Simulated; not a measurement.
Input file for the unnamed code:

Unnamed-code input:
```yaml
crystal:
  lattice:
    - [2.6906032646, 1.5510927044, 0.0]
    - [-2.6906032646, 1.5510927044, 0.0]
    - [-2.1813865992, 0.0, 6.911881218]
  atoms:
    - { symbol: F, position: [0.5041109697, 0.4958890303, 0.4044861901] }
    - { symbol: F, position: [0.4958890303, 0.5041109697, 0.5955138099] }
    - { symbol: F, position: [0.0825759308, 0.9174240692, 0.0952924292] }
    - { symbol: F, position: [0.9174240692, 0.0825759308, 0.9047075708] }
kpoints:
  mp_grid: { grid: [10, 10, 4] }
  band_path:
    path:
      - [[0.0, 0.0, 0.0], [0.3413591679, 0.3413591679, 0.0]]  # Γ-C
      - [[-0.3413591679, 0.6586408321, 0.0], [-0.5, 0.5, 0.0], [0.0, 0.0, 0.0], [-0.5, 0.5, 0.5], [-0.320944799, 0.679055201, 0.5]]  # C_2-Y_2-Γ-M_2-D
      - [[0.320944799, 0.320944799, 0.5], [0.0, 0.0, 0.5], [0.0, 0.0, 0.0]]  # D_2-A-Γ
      - [[0.0, 0.5, 0.5], [0.0, 0.0, 0.0], [0.0, 0.5, 0.0]]  # L_2-Γ-V_2
      - [VBM, CBM]
    npoints: 12
hamiltonian:
  xc: r2scan
  pseudopotentials: { kind: paw }
scf:
  n_extra_bands: 8
  convergence: { dr2_threshold: 0.0000000001 }
  occupations: { method: fixed }
checkpoint: { write: static.run }
output:
  forces: true
  stress: true
  eigenvalues: true
  cutoff_correction: 700 eV
  dos:
    e_range: [-15.0, 12.0]
    de: 0.05
    nscf_kmesh: { grid: [16, 16, 6] }
    projected: { site_lists: { cell: [F] } }
```

Output (shortened):

```
Pseudopotentials: kind: paw
Pseudopotential: F, paw, valence charge 7
Functional definition: r2SCAN
Crystal: 4 atoms, lattice volume = 57.692 Å³
Basis set: ecut = 500 eV, 1471 PW (Γ), exchange–correlation on 96×96×216 points (64 copies of the dense FFT grid, shifted against one another)
Bands: 22, of which v1, the nominal top of the filled ones, is band 14 counted from 1 (13 counted from 0)
Symmetry: 4 space group operations
Space group: C2/m (ITA 12), of the structure as read, at distance tolerance 3.9e-5 Å
k-points: 117 of 400
PAW frozen core: F, regenerated for the run's functional
Initial wavefunctions: pseudopotential atomic-orbital guess
Eigensolver: davidson
Functional: x = r2scan, c = r2scan; τ floored in thin density (d = 2e-4 eV/Å³)
SCF iter   1: F=—  HF=-3227.586217 eV  |F-HF|=—  |Δ(HF+E_count)|=         —  Δρ=5.58e-3  dr2=6.79e-3  dr2_τ=2.34e-1  ethr=1.77e-3  ⟨swp⟩=5.0  Hψ=10012  notcnv=0  defer=702
all-band conjugate gradients solve this SCF's bands
preconditioner: auto → none
SCF iter   2: F=—  HF=-3227.607166 eV  |F-HF|=—  |Δ(HF+E_count)|=   2.09e-2  Δρ=2.94e-3  dr2=8.85e-4  dr2_τ=4.39e-4  ethr=2.43e-5  ⟨swp⟩=2.0  Hψ=5382  notcnv=0  defer=702
SCF iter   3: F=—  HF=-3227.608147 eV  |F-HF|=—  |Δ(HF+E_count)|=   9.81e-4  Δρ=9.64e-4  dr2=1.36e-4  dr2_τ=5.50e-5  ethr=3.16e-6  ⟨swp⟩=2.6  Hψ=3826  notcnv=0  defer=702
SCF iter   4: F=—  HF=-3227.608304 eV  |F-HF|=—  |Δ(HF+E_count)|=   1.57e-4  Δρ=6.51e-5  dr2=9.76e-7  dr2_τ=4.35e-7  ethr=4.84e-7  ⟨swp⟩=2.0  Hψ=4102  notcnv=0  defer=702
SCF iter   5: F=—  HF=-3227.608305 eV  |F-HF|=—  |Δ(HF+E_count)|=   1.62e-6  Δρ=1.66e-5  dr2=3.39e-8  dr2_τ=1.79e-8  ethr=3.49e-9  ⟨swp⟩=2.1  Hψ=3508  notcnv=0  defer=344
SCF iter   6: F=—  HF=-3227.608305 eV  |F-HF|=—  |Δ(HF+E_count)|=   7.68e-8  Δρ=4.77e-6  dr2=5.44e-9  dr2_τ=1.36e-9  ethr=1.21e-10  ⟨swp⟩=2.0  Hψ=3868  notcnv=0  defer=344
SCF iter   7: F=—  HF=-3227.608305 eV  |F-HF|=—  |Δ(HF+E_count)|=   2.64e-9  Δρ=1.24e-6  dr2=3.66e-10  dr2_τ=1.10e-10  ethr=1.94e-11  ⟨swp⟩=2.0  Hψ=3673  notcnv=0  defer=344
SCF iter   8: F=-3227.608305 eV  HF=-3227.608305 eV  |F-HF|=3.64e-12  |Δ(HF+E_count)|=  3.14e-10  Δρ=1.97e-7  dr2=7.66e-12  dr2_τ=1.80e-12  ethr=1.00e-12  ⟨swp⟩=9.1  Hψ=12458  notcnv=0
SCF 1 converged in 8 iterations: F = -3227.608305 eV  dr2 = 7.66e-12
NSCF: frozen V_eff on 68 k-points
NSCF: frozen V_eff on 68 k-points
NSCF: frozen V_eff on 68 k-points
NSCF: frozen V_eff on 45 k-points
NSCF: frozen V_eff on 10 k-points
NSCF: frozen V_eff on 10 k-points
NSCF: frozen V_eff on 10 k-points
NSCF: frozen V_eff on 125 k-points
NSCF: frozen V_eff on 418 k-points
SCF converged after 8 iterations
Free energy (F): -3227.608305 eV
Harris-Foulkes:  -3227.608305 eV  (|F-HF|=3.64e-12)
Internal energy: -3227.608305 eV  (E = F + TS)
E sigma→0 (E₀):  -3227.608305 eV
Estimated correction to a cutoff of 700 eV: -0.034247 eV
Fermi energy:    -3.488825 eV
--- Per-component energies (eV) ---
  E_band       = -340.631176
  E_kinetic    = 813.371019
  E_local      = -2730.321835  (includes V_loc(G=0)·N_el)
  E_nonlocal   = 291.803075
  E_hartree    = 987.351002
  E_xc         = -309.363394
  E_vxc        = -455.364112  (∫ρ·V_xc dr)
  E_paw        = -806.324071  (= ΣΔE_a)
  E_vpaw       = -269.508576  (= ΣTr[D̂ρ^β])
  E_aug_tail   = 0.003924  (compensation charges beyond the density's cutoff)
  E_vtau       = 34.683416  (kinetic-family band-sum trace: ∫τ·v_τ [+ j·A + Jᵃ·Aᵃ] dr)
  E_ewald      = -1474.002459
  E_core_change = -0.125566  (= ΣΔE_core)
  E_smearing   =  0.000000  (= −TS)
  E_closure    = 0.000000  (closes the sum)
  Σ components = -3227.608305   (vs F -3227.608305, Δ=0.00e0)
  [band-id]    e_kinetic+e_local+e_nonlocal+2·e_hartree+e_vxc+e_vpaw+e_augmentation_tail+e_vtau = -340.631085   (vs E_band -340.631176, Δ=9.16e-5)
--- Forces (eV/Å), atoms counted from 1 ---
  atom   1  F      0.00002963     0.00000000     0.00058879
  atom   2  F     -0.00002963     0.00000000    -0.00058879
  atom   3  F     -0.00033405     0.00000000    -0.00110484
  atom   4  F      0.00033405     0.00000000     0.00110484
  max |Σ_I F_I| component: 0.0 eV/Å
--- Stress (GPa, compression-positive) ---
       -0.005290       0.000000       0.000203
        0.000000      -0.000382       0.000000
        0.000192       0.000000      -0.008548
  P = ⅓ Tr σ = -0.0047 GPa (-0.047 kbar)
  The stress holds the Pulay correction. Without it, at fixed plane waves, as pw.x and ABINIT print it: P = -0.1934 GPa
  The stress includes an estimate of the error left by incomplete SCF convergence (largest component -0.0001 GPa).
--- Band table (eV; the first three rows and the last of 117) ---
  k-point 0: bands = ["-29.8800", "-29.7379", "-23.3219", "-22.9286", "-10.2475", "-9.3003", "-7.0214", "-7.0113", "-6.9415", "-6.9262", "-3.8371", "-3.6806", "-3.6526", "-3.5429", "0.2040", "1.4259", "6.9152", "9.2177", "10.4797", "16.9034", "17.2851", "21.1458"]
  k-point 1: bands = ["-29.8647", "-29.7544", "-23.2658", "-22.9863", "-10.1190", "-9.4514", "-7.0061", "-7.0032", "-6.9378", "-6.9348", "-3.8240", "-3.7066", "-3.6377", "-3.5572", "0.3770", "1.2357", "7.1623", "8.6130", "11.3148", "14.7975", "19.6433", "21.2469"]
  k-point 2: bands = ["-29.8424", "-29.7781", "-23.1479", "-23.1060", "-9.8186", "-9.7740", "-6.9923", "-6.9894", "-6.9463", "-6.9367", "-3.7961", "-3.7470", "-3.6126", "-3.5818", "0.7765", "0.8197", "7.7827", "7.8035", "12.8349", "12.8793", "21.4029", "21.4325"]
  k-point 116: bands = ["-29.6989", "-29.6328", "-23.0887", "-23.0502", "-9.8140", "-9.7819", "-7.9754", "-7.9313", "-7.2465", "-7.2035", "-4.1149", "-4.0455", "-3.6725", "-3.6376", "0.9104", "0.9456", "11.6554", "11.9112", "13.5428", "13.9862", "14.1650", "14.5030"]
  band table: 22 of 22 bands, residual norms ≤ 1.0e-3 eV
```

Cost: around 50 core-seconds (rough) on shared cores.

The first step of the workflow began from a Materials Project structure, measured or hypothetical; the Crystallography Open Database files this formula in space group No. 12, but the cells were not matched. It is not the usual solid phase (space group No. 15). Symmetry was held in the r²SCAN relaxation; whether a distortion lowers the energy is not shown. The substance is a gas or liquid at ambient conditions. A crystal of weakly bound molecules computed without a dispersion correction: the cell and the soft elastic constants depend strongly on that.

Potentials: the later of the program's two PAW sets.

The unnamed code is a plane-wave DFT program.
